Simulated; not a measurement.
Polymorphs of GaSb, each relaxed with the unnamed program at the PBEsol level (PAW):

A: rock salt (Fm-3m), a = b = c = 5.696 Å, α = β = γ = 90.00°

B: NiAs type (P6_3/mmc), a = b = 3.871 Å, c = 7.148 Å, α = β = 90.00°, γ = 120.00°

C: Immm, a = 3.149 Å, b = 5.104 Å, c = 5.654 Å, α = 90.00°, β = 90.00°, γ = 90.00°

D: P6_422, a = b = 4.3451 Å, c = 9.4136 Å, α = β = 90.00°, γ = 120.00°

### Question
Rank these by energy per atom at 0 K (lowest first), as PBEsol gives it.

### Answer
D (+0 meV/atom), C (+23 meV/atom), A (+37 meV/atom), B (+50 meV/atom)

Typed or built starts, not in the databases checked: A; B; D. Not the usual ambient phase: A; B; C; D. All cells were relaxed under the symmetry of their starts (and spin orders); stability against distortions was not tested throughout. Scalar-relativistic: spin–orbit coupling is off unless named, which matters more the heavier the elements.

Energies hold the estimated change up to a 700 eV cutoff; steps of a few meV lie near the error of the meshes.

Potentials: the earlier of the program's two PAW sets. The files were generated under PBE; for other functionals the program regenerates the frozen cores, and for LDA and PBEsol the local potential too.
